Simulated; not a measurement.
B$_{4}$C:
```cif
data_C6B24
_chemical_formula_sum 'B24 C6'
_space_group_name_H-M_alt 'Cm'
_space_group_IT_number 8
_space_group_name_Hall 'C -2y'
_cell_length_a 8.75232
_cell_length_b 5.59395
_cell_length_c 5.04482
_cell_angle_alpha 90.000
_cell_angle_beta 118.806
_cell_angle_gamma 90.000
loop_
_space_group_symop_operation_xyz
  'x, y, z'
  'x, -y, z'
  'x+1/2, y+1/2, z'
  'x+1/2, -y+1/2, z'
loop_
_atom_site_label
_atom_site_type_symbol
_atom_site_symmetry_multiplicity
_atom_site_Wyckoff_symbol
_atom_site_fract_x
_atom_site_fract_y
_atom_site_fract_z
_atom_site_occupancy
B1 B 2 a 0.00815 0.50000 0.16257 1
B2 B 4 b 0.33676 0.16094 0.51528 1
B3 B 4 b 0.16856 0.33755 0.49539 1
B4 B 2 a 0.19344 0.50000 0.81941 1
B5 B 2 a 0.31000 0.00000 0.18816 1
B6 B 4 b 0.44248 0.25429 0.30522 1
B7 B 4 b 0.06070 0.24326 0.70080 1
B8 B 2 a 0.49948 0.50000 0.01094 1
C1 C 2 a 0.49697 0.00000 0.82500 1
C2 C 2 a 0.37578 0.50000 0.11842 1
C3 C 2 a 0.12054 0.00000 0.89603 1
```
(The calculation used a cell of 15 atoms; values per cell refer to that cell.)

Relaxed with plane-wave PAW r²SCAN. Indices refer to the conventional cell of Cm, a = 8.7523 Å, b = 5.5940 Å, c = 5.0448 Å, α = 90.00°, β = 118.81°, γ = 90.00°.

### Question
Simulate the powder diffraction pattern (Co Kα, λ = 1.79026 Å; lines above 1 %) up to 2θ = 90°.

### Answer
Simulated powder pattern, Co Kα, λ = 1.79026 Å (kinematic, ideal powder, no thermal factors, no anomalous dispersion; the 30 strongest lines at most, above 1 %, up to 2θ = 90°):

| 2θ (°) | d (Å) | I/Imax (%) | hkl |
|---|---|---|---|
| 22.85 | 4.519 | 18 | (110) |
| 25.83 | 4.005 | 33 | (-2 0 1) |
| 27.00 | 3.835 | 37 | (200) |
| 27.74 | 3.734 | 48 | (-1 1 1) |
| 37.33 | 2.797 | 7.1 | (020) |
| 37.44 | 2.789 | 9.6 | (111) |
| 40.69 | 2.575 | 61 | (-3 1 1) |
| 41.82 | 2.508 | 32 | (-2 0 2) |
| 44.12 | 2.383 | 48 | (201) |
| 44.51 | 2.364 | 100 | (021) |
| 62.65 | 1.722 | 12 | (-4 2 1) |
| 72.91 | 1.506 | 7.5 | (330) |
| 74.04 | 1.487 | 5.0 | (-1 3 2) |
| 74.48 | 1.479 | 9.2 | (510) |
| 76.16 | 1.451 | 8.6 | (-3 3 2) |
| 76.25 | 1.450 | 8.4 | (-6 0 2) |
| 77.21 | 1.435 | 9.9 | (-2 2 3) |
| 77.71 | 1.427 | 17 | (-5 1 3) |
| 79.59 | 1.398 | 8.9 | (040) |
| 79.87 | 1.395 | 16 | (222) |
| 84.13 | 1.336 | 5.1 | (312) |
| 84.34 | 1.333 | 6.3 | (041) |
| 84.55 | 1.331 | 7.5 | (421) |
| 84.68 | 1.329 | 6.8 | (132) |
| 85.37 | 1.320 | 6.3 | (-2 4 1) |
| 85.69 | 1.316 | 5.1 | (331) |
| 85.89 | 1.314 | 6.2 | (240) |
| 86.73 | 1.304 | 6.0 | (023) |
| 87.32 | 1.297 | 7.3 | (113) |
| 89.68 | 1.269 | 7.4 | (-6 2 1) |

The workflow started from a Materials Project entry (that database holds measured and hypothetical structures alike); the Crystallography Open Database copy checked does not list it. Whether it is the stable phase at ambient conditions was not checked. Symmetry was held in the r²SCAN relaxation; of distortions, only those at the zone centre were tested.

Potentials: the earlier of the program's two PAW sets.
